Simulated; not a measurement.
Ag₂O:
```yaml
crystal:
  lattice:
    - [4.75658, 0.00000, 0.00000]
    - [0.00000, 4.75658, 0.00000]
    - [0.00000, 0.00000, 4.75658]
  atoms:
    - { symbol: Ag, position: [0.75000, 0.75000, 0.75000] }
    - { symbol: Ag, position: [0.75000, 0.25000, 0.25000] }
    - { symbol: Ag, position: [0.25000, 0.25000, 0.75000] }
    - { symbol: Ag, position: [0.25000, 0.75000, 0.25000] }
    - { symbol: O, position: [0.00000, 0.00000, 0.00000] }
    - { symbol: O, position: [0.50000, 0.50000, 0.50000] }
```

Relaxed with r²SCAN. Special points in fractions of this cell's reciprocal vectors: Γ (0.000, 0.000, 0.000); X (0.000, 0.500, 0.000); M (0.500, 0.500, 0.000); R (0.500, 0.500, 0.500).

Question: List the band energies nearest the valence-band maximum at these points for r²SCAN (plane waves, PAW).

Answer: In eV from the valence-band maximum; about four levels below and three above (degenerate sets whole), none deeper than 8.9 eV; points with the same levels are listed once.

| k | below | above |
|---|---|---|
| Γ | -2.73 -2.73 -2.73 0.00 0.00 0.00 | 0.24 2.47 2.47 |
| X | -1.60 -1.60 -0.46 -0.46 | 2.35 2.35 5.15 5.15 |
| M | -1.62 -1.62 -0.81 -0.81 | 2.45 2.45 4.06 4.06 |
| R | -1.77 -0.68 -0.68 -0.68 | 2.97 2.97 2.97 |

Space group Pn-3m. Symmetry was held in the r²SCAN relaxation; of distortions, only those at the zone centre were tested. The run is not spin-polarised. Scalar-relativistic: spin–orbit coupling is off unless named, which matters more the heavier the elements.

Potentials: the later of the program's two PAW sets.
